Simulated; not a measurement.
Input file for the unnamed code:

Unnamed-code input:
```yaml
crystal:
  lattice:
    - [2.777580673, 0.0, 0.0]
    - [-1.3887903365, 2.4054554238, 0.0]
    - [0.0, 0.0, 13.4242942356]
  atoms:
    - { symbol: Re, position: [0.0, 0.0, 0.6666763792] }
    - { symbol: Re, position: [0.3333333333, 0.6666666667, 0.8331850842] }
    - { symbol: Re, position: [0.0, 0.0, 0.0] }
    - { symbol: Re, position: [0.3333333333, 0.6666666667, 0.1668149158] }
    - { symbol: Re, position: [0.0, 0.0, 0.3333236208] }
    - { symbol: Re, position: [0.6666666667, 0.3333333333, 0.5] }
kpoints:
  mp_grid: { grid: [17, 17, 3] }
  band_path:
    path:
      - [[0.0, 0.0, 0.0], [0.5, 0.0, 0.0], [0.3333333333, 0.3333333333, 0.0], [0.0, 0.0, 0.0], [0.0, 0.0, 0.5], [0.5, 0.0, 0.5], [0.3333333333, 0.3333333333, 0.5], [0.0, 0.0, 0.5]]  # Γ-M-K-Γ-A-L-H-A
      - [[0.5, 0.0, 0.5], [0.5, 0.0, 0.0]]  # L-M
      - [[0.3333333333, 0.3333333333, 0.5], [0.3333333333, 0.3333333333, 0.0]]  # H-K
    npoints: 12
basis: { xc_grid: 2 }
hamiltonian:
  xc: pbe
  pseudopotentials: { paw: { folder: ./paw }, kind: paw }
scf:
  n_extra_bands: 12
  convergence: { dr2_threshold: 0.0000000001 }
  occupations: { method: gaussian, width: 0.1 }
checkpoint: { write: metal.run }
output:
  forces: true
  stress: true
  eigenvalues: true
  cutoff_correction: 700 eV
  dos:
    e_range: [-15.0, 12.0]
    de: 0.05
    nscf_kmesh: { grid: [26, 26, 5] }
    projected: { site_lists: { cell: [Re] } }
```

Output (shortened):

```
Pseudopotentials: kind: paw
Pseudopotential: Re, paw, valence charge 15
Functional definition: PBE
Crystal: 6 atoms, lattice volume = 89.692 Å³
Basis set: ecut = 420 eV, 1749 PW (Γ), exchange–correlation on 40×40×180 points (8 copies of the dense FFT grid, shifted against one another)
Bands: 57, of which v1, the nominal top of the filled ones, is band 45 counted from 1 (44 counted from 0)
Symmetry: 12 space group operations
Space group: P-6m2 (ITA 187), of the structure as read, at distance tolerance 4.5e-5 Å
k-points: 66 of 867 (time reversal used)
Initial density: superposition of atomic densities (chi_scale 0.1, normalization cell)
Initial wavefunctions: pseudopotential atomic-orbital guess
Eigensolver: davidson
Functional: x = pbe(κ = 0.804, μ = 0.2195149727645171), c = pbe(β = 0.06672455060314922)
SCF iter   1: F=—  HF=-65216.944495 eV  |F-HF|=—  |Δ(HF+E_count)|=         —  Δρ=6.10e-2  dr2=3.29e0  ethr=3.10e-3  ⟨swp⟩=5.1  Hψ=11674  notcnv=0  defer=4
all-band conjugate gradients solve this SCF's bands
preconditioner: auto → Kerker (q_TF=auto, 2.730 Å⁻¹)
SCF iter   2: F=—  HF=-65216.135419 eV  |F-HF|=—  |Δ(HF+E_count)|=   8.09e-1  Δρ=3.53e-2  dr2=1.06e0  ethr=3.10e-3  ⟨swp⟩=2.0  Hψ=4840  notcnv=0  defer=283
SCF iter   3: F=—  HF=-65215.789512 eV  |F-HF|=—  |Δ(HF+E_count)|=   3.46e-1  Δρ=3.54e-3  dr2=5.44e-3  ethr=1.18e-3  ⟨swp⟩=3.0  Hψ=6847  notcnv=0  defer=283
SCF iter   4: F=—  HF=-65215.790971 eV  |F-HF|=—  |Δ(HF+E_count)|=   1.46e-3  Δρ=5.65e-4  dr2=3.54e-4  ethr=6.05e-6  ⟨swp⟩=2.2  Hψ=6640  notcnv=0  defer=283
SCF iter   5: F=—  HF=-65215.790928 eV  |F-HF|=—  |Δ(HF+E_count)|=   4.35e-5  Δρ=9.58e-5  dr2=1.13e-5  ethr=3.94e-7  ⟨swp⟩=2.0  Hψ=4756  notcnv=0  defer=283
SCF iter   6: F=—  HF=-65215.790924 eV  |F-HF|=—  |Δ(HF+E_count)|=   3.72e-6  Δρ=1.48e-5  dr2=5.07e-7  ethr=1.26e-8  ⟨swp⟩=2.7  Hψ=6087  notcnv=0  defer=283
SCF iter   7: F=—  HF=-65215.790929 eV  |F-HF|=—  |Δ(HF+E_count)|=   4.97e-6  Δρ=2.78e-6  dr2=1.04e-8  ethr=5.64e-10  ⟨swp⟩=1.0  Hψ=3702  notcnv=0  defer=283
SCF iter   8: F=—  HF=-65215.790929 eV  |F-HF|=—  |Δ(HF+E_count)|=  5.24e-10  Δρ=5.77e-7  dr2=2.95e-10  ethr=1.16e-11  ⟨swp⟩=2.0  Hψ=4741  notcnv=0  defer=283
SCF iter   9: F=-65215.790929 eV  HF=-65215.790929 eV  |F-HF|=2.18e-11  |Δ(HF+E_count)|=  1.46e-11  Δρ=9.07e-8  dr2=5.70e-12  ethr=1.00e-12  ⟨swp⟩=9.2  Hψ=13870  notcnv=0
SCF 1 converged in 9 iterations: F = -65215.790929 eV  dr2 = 5.70e-12
NSCF: frozen V_eff on 111 k-points
NSCF: frozen V_eff on 210 k-points
SCF converged after 9 iterations
Free energy (F): -65215.790929 eV
Harris-Foulkes:  -65215.790929 eV  (|F-HF|=2.18e-11)
Internal energy: -65215.768845 eV  (E = F + TS)
E sigma→0 (E₀):  -65215.779887 eV
Entropy (-TS):   -0.022084 eV (-3.681 meV/atom)
Estimated correction to a cutoff of 700 eV: -0.010934 eV
Fermi energy:    23.632333 eV
--- Per-component energies (eV) ---
  E_band       = -462.696768
  E_kinetic    = 3133.935035
  E_local      = -4708.900775  (includes V_loc(G=0)·N_el)
  E_nonlocal   = 480.407158
  E_hartree    = 1640.032455
  E_xc         = -2138.500292
  E_vxc        = -1739.454472  (∫ρ·V_xc dr)
  E_paw        = -52227.175999  (= ΣΔE_a)
  E_vpaw       = -908.748874  (= ΣTr[D̂ρ^β])
  E_aug_tail   = 0.000300  (compensation charges beyond the density's cutoff)
  E_ewald      = -11395.566727
  E_smearing   = -0.022084  (= −TS)
  E_closure    = 0.000000  (closes the sum)
  Σ components = -65215.790929   (vs F -65215.790929, Δ=0.00e0)
  [band-id]    e_kinetic+e_local+e_nonlocal+2·e_hartree+e_vxc+e_vpaw+e_augmentation_tail = -462.696718   (vs E_band -462.696768, Δ=4.97e-5)
--- Forces (eV/Å), atoms counted from 1 ---
  atom   1  Re     0.00000000     0.00000000    -0.00039296
  atom   2  Re     0.00000000     0.00000000    -0.00056927
  atom   3  Re     0.00000000     0.00000000     0.00000000
  atom   4  Re     0.00000000     0.00000000     0.00056927
  atom   5  Re     0.00000000     0.00000000     0.00039296
  atom   6  Re     0.00000000     0.00000000     0.00000000
  max |Σ_I F_I| component: 3.70e-17 eV/Å
--- Stress (GPa, compression-positive) ---
       -0.003251       0.000000       0.000000
        0.000000      -0.003251       0.000000
        0.000000       0.000000      -0.001489
  P = ⅓ Tr σ = -0.0027 GPa (-0.027 kbar)
  The stress holds the Pulay correction. Without it, at fixed plane waves, as pw.x and ABINIT print it: P = -0.0966 GPa
  The stress includes an estimate of the error left by incomplete SCF convergence (largest component  0.0000 GPa; it does not cover the PAW one-centre terms).
--- Band table (eV; the first three rows and the last of 66) ---
  k-point 0: bands = ["-56.2529", "-56.2106", "-56.1988", "-56.1509", "-56.1477", "-56.0656", "-18.6756", "-18.3937", "-18.3804", "-17.7926", "-17.7818", "-17.6865", "-17.6865", "-17.6442", "-17.6442", "-17.6100", "-17.6100", "-17.5485", "-17.5485", "-17.5473", "-17.5473", "-17.4695", "-17.4662", "-17.4662", "13.8304", "15.0286", "15.0675", "16.9109", "16.9311", "17.0989", "21.4513", "21.4717", "21.8391", "21.8391", "21.8488", "21.8488", "21.9113", "21.9191", "21.9841", "21.9841", "22.1130", "22.1169", "22.1169", "22.4232", "22.4232", "22.7339", "22.7339", "24.1360", "24.1360", "24.1971", "24.8515", "24.8515", "25.2573", "25.2573", "26.4433", "26.4433", "26.6658"]
  k-point 1: bands = ["-56.2525", "-56.2150", "-56.1921", "-56.1595", "-56.1418", "-56.0657", "-18.6449", "-18.5351", "-18.2019", "-17.9811", "-17.6852", "-17.6852", "-17.6502", "-17.6502", "-17.6257", "-17.5972", "-17.5972", "-17.5698", "-17.5698", "-17.5336", "-17.5336", "-17.5052", "-17.4667", "-17.4667", "13.9762", "14.4031", "15.8061", "16.4949", "17.0653", "17.1133", "21.2492", "21.3636", "21.7689", "21.7873", "21.7873", "21.8592", "21.8592", "21.9892", "21.9892", "22.0177", "22.2581", "22.2581", "22.3646", "22.3646", "22.6558", "22.6558", "22.8463", "23.7828", "24.2614", "24.2614", "24.6666", "24.6666", "25.4278", "25.4278", "26.2082", "26.2082", "26.8507"]
  k-point 2: bands = ["-56.2499", "-56.2078", "-56.1963", "-56.1491", "-56.1459", "-56.0637", "-18.6632", "-18.3890", "-18.3760", "-17.8070", "-17.7970", "-17.7146", "-17.6958", "-17.6690", "-17.6524", "-17.6341", "-17.6181", "-17.5702", "-17.5645", "-17.5543", "-17.5527", "-17.4925", "-17.4743", "-17.4713", "13.9716", "15.1588", "15.1973", "17.0520", "17.0710", "17.2326", "21.3160", "21.3824", "21.4798", "21.5295", "21.7194", "21.8134", "21.9393", "21.9575", "21.9953", "22.0927", "22.1681", "22.1927", "22.2121", "22.5226", "22.5381", "22.7682", "22.8494", "23.6523", "23.9917", "24.0906", "24.8603", "24.9140", "25.2042", "25.2092", "26.4719", "26.6406", "26.6844"]
  k-point 65: bands = ["-56.1456", "-56.1101", "-56.1099", "-56.0979", "-56.0978", "-56.0050", "-18.4369", "-18.4310", "-18.3906", "-18.3530", "-18.3179", "-18.2929", "-18.2322", "-18.2034", "-18.1850", "-18.1156", "-18.0803", "-17.9784", "-17.8962", "-17.8626", "-17.8285", "-17.7808", "-17.7306", "-17.6613", "18.6395", "18.7278", "18.9466", "19.1613", "19.3050", "19.4743", "19.5704", "19.7096", "19.7539", "19.9757", "20.1873", "20.3064", "21.2103", "21.4661", "21.4847", "21.4890", "21.5985", "21.8025", "23.5193", "23.5375", "23.6970", "24.4866", "25.0126", "25.8219", "26.5644", "26.7370", "26.8658", "26.9922", "27.1426", "27.1795", "30.1335", "30.4462", "30.5935"]
  band table: 57 of 57 bands, residual norms ≤ 1.0e-3 eV
```

Cost: around 90 core-seconds (rough) on shared cores.

The start of the workflow was typed in or built on a structure type; neither database checked (COD, Materials Project) lists it. It is not the phase usual at ambient conditions (space group No. 194). The PBE relaxation kept the symmetry of its start; its stability against distortions is not shown here. No spin polarisation was allowed. Axis ratios of metals converge slowly with the k-mesh, so a and c are less sure than the volume. Spin–orbit coupling is left out wherever it is not named.

Potentials: the earlier of the program's two PAW sets.

The unnamed code is a plane-wave DFT program.
